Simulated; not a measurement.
Task: Each is relaxed and computed with PBEsol in a plane-wave PAW code. Which is the only one with a gap?
A) TaSi2, P6_422 (Ta on 3c, Si on 6i)
B) TaC, CsCl type
C) TaP, P-6m2 (Ta on 1e, P on 1b)
D) LiTaO3, P4mm (Ta on 1b, Li on 1a, O on 1b, O on 2c)

Result: D, LiTaO3, P4mm (Ta on 1b, Li on 1a, O on 1b, O on 2c). LiTaO3: gap 2.21 eV (indirect); TaC: metal; TaP: metal; TaSi2: metal. Constructed cells (a structure type filled with these elements, in neither database checked): TaC, CsCl type. Typed or built starts, not in the databases checked: LiTaO3, P4mm (Ta on 1b, Li on 1a, O on 1b, O on 2c). Not the usual ambient phase: LiTaO3, P4mm (Ta on 1b, Li on 1a, O on 1b, O on 2c); TaC, CsCl type. Standing as an ambient phase not checked: TaP, P-6m2 (Ta on 1e, P on 1b); TaSi2, P6_422 (Ta on 3c, Si on 6i). Unstable at this level: TaC, CsCl type. All cells were relaxed under the symmetry of their starts (and spin orders); stability against distortions was not tested throughout. Rows with no word on spin ran without spin polarisation. Spin–orbit coupling is left out wherever it is not named.

Potentials: the earlier of the program's two PAW sets. The files were generated under PBE; for other functionals the program regenerates the frozen cores, and for LDA and PBEsol the local potential too.
